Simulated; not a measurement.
# AcO in the rocksalt structure

Level of theory: DFT, PBEsol, scalar-relativistic, no spin polarisation; plane waves to 600 eV with PAW datasets, 10×10×10 k-mesh, Gaussian smearing of 0.05 eV; PAW files: the program's generated set soft_2.

```xyz
2
Lattice="0.0000 2.6546 2.6546 2.6546 0.0000 2.6546 2.6546 2.6546 0.0000" Properties=species:S:1:pos:R:3 pbc="T T T"
Ac    2.6546    2.6546    2.6546
O     0.0000    0.0000    0.0000
```

The start was a prototype's sites filled with these elements, not a measured cell.

The run above is the reference. The same cell was run again with other input settings; several of them aren't fit for production, so the rows show the settings' effect and aren't properties of the material.

```tsv
keys changed	outcome	ΔE (meV/atom)	P (GPa)	gap on the mesh (eV)	cell moment (μB)	largest force component (eV/Å)	SCF iterations	rough core-seconds	new warnings
none (reference)	converged	0.0	0.0	metal	–	0.000	–	–	–
scf.initial_density.chi_scale: 0.1; scf.occupations.method: "gaussian" → "cold"; scf.occupations.width: 0.05 → 0.15	converged	0.6	0.0	metal	–	0.000	7	4	–
kpoints.mp_grid.grid: [10, 10, 10] → [7, 7, 7]; scf.n_extra_bands: 1; hamiltonian.hubbard: {"sites": [{"species": "Ac", "l": "f", "u_eff": 2.0}], "double_counting": "amf"}	converged	–	-0.6	metal	–	0.000	9	3	filled band counts differ across k points
scf.mixing.preconditioner: "kerker_dos"; basis.ecutrho_ratio: 5 → 6	converged	0.0	0.0	metal	–	0.000	7	3	–
basis.ecutwfc: 600 → "600 eV"	converged	0.0	0.0	metal	–	0.000	7	2.8	–
```

These changes also left energy (to 0.1 meV/atom), pressure, gap, moment and forces as in the reference: scf.lower_state_search: "light".

ΔE is the energy with the smearing extrapolated to zero. It is left out where the change alters the Hamiltonian or the spin treatment. The varied runs start from atomic densities (corrected by the program's trained start where that serves), with the default search for lower states unless a row changes it.

(1) What happens with these changes: scf.occupations.width: 0.05 → 0.005; hamiltonian.dispersion: "d4"?

Answer:

(1) outcome converged, P (GPa) -5.2, gap on the mesh (eV) metal, largest force component (eV/Å) 0.000, SCF iterations 6, rough core-seconds 3.

The pair part of a dispersion correction pulls inward (a three-body part mostly pushes out), and in metals and ionic crystals with large ions it often overbinds.

2 further runs (cut off, refused for memory, with changed atoms or starts, or in doubt) are left out.

Of the reference: Scalar-relativistic only: spin–orbit splittings of the heavy atoms' levels are missing. The cell is a metal with an odd number of electrons, and spin polarisation wasn't tried.
